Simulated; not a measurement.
The relaxed structure here is a generated cell of AlCu: the first start was made by placing the elements on the sites of a structure type, and the end was not matched to a known phase here, so it may be hypothetical.

One stationary structure of AlCu. Space group P4/nmm (No. 129), AFLOW prototype AB_tP4_129_c_c (B11, as in TiCu). Calculation: PBE (plane waves to 420 eV, PAW, scalar-relativistic).

```xyz
4
Lattice="3.2533 0.0000 0.0000 0.0000 3.2533 0.0000 0.0000 0.0000 5.2140" Properties=species:S:1:pos:R:3 pbc="T T T"
Cu     0.0000     1.6267     1.9056
Cu     1.6267     0.0000     3.3084
Al     0.0000     1.6267     4.4475
Al     1.6267     0.0000     0.7665
```

```json
{
 "volume_per_atom": "13.80 Å³",
 "band_gap": "no gap (metallic)",
 "Density of states at the Fermi level": "about 0.23 states/eV/atom (0.05 eV Fermi–Dirac broadening, 14×14×9 k-mesh)",
 "shortest_distances": "Al–Cu 2.54 Å; Cu–Cu 2.69 Å; Al–Al 2.76 Å",
 "k-mesh": "14×14×9"
}
```

No spin polarisation in the result.

The run could not lose the symmetry of its start: the end is stationary, and may be a saddle point rather than a minimum.

It was reached from a disturbed copy of a Fm-3m (No. 225) cell (rock salt type), against which it lies -0.36 eV/atom.
